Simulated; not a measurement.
ScAs:
```yaml
crystal:
  lattice:
    - [0.00000, 2.74178, 2.74178]
    - [2.74178, 0.00000, 2.74178]
    - [2.74178, 2.74178, 0.00000]
  atoms:
    - { symbol: Sc, position: [0.00000, 0.00000, 0.00000] }
    - { symbol: As, position: [0.50000, 0.50000, 0.50000] }
```

Relaxed with PBE. Special points in fractions of this cell's reciprocal vectors: Γ (0.000, 0.000, 0.000); X (0.500, 0.000, 0.500); U (0.625, 0.250, 0.625); K (0.375, 0.375, 0.750); L (0.500, 0.500, 0.500); W (0.500, 0.250, 0.750).

Problem. List the band energies nearest the Fermi level at these points for PBE in a plane-wave PAW code.

Solution. In eV from the Fermi level; about four levels below and three above (degenerate sets whole), none deeper than 8.9 eV; points with the same levels are listed once.

```
k                    below           above
-  -----------------------  --------------
Γ                        –  0.93 0.93 0.93
X  -3.65 -0.92 -0.92 -0.48  2.08 2.91 2.91
U        -3.32 -3.06 -1.50  1.15 2.66 3.01
L        -4.78 -1.90 -1.90  2.50 2.50 2.93
W        -2.97 -2.97 -2.39  2.22 2.22 2.80
```

Space group Fm-3m (rock salt). The workflow started from a Materials Project entry (that database holds measured and hypothetical structures alike); the Crystallography Open Database files this formula in space group No. 225, but the cells were not matched. Its standing as an ambient phase is unchecked. Symmetry was held in the PBE relaxation; whether a distortion lowers the energy is not shown. The run is not spin-polarised. Scalar-relativistic: spin–orbit coupling is off unless named, which matters more the heavier the elements.

Potentials: the later of the program's two PAW sets.
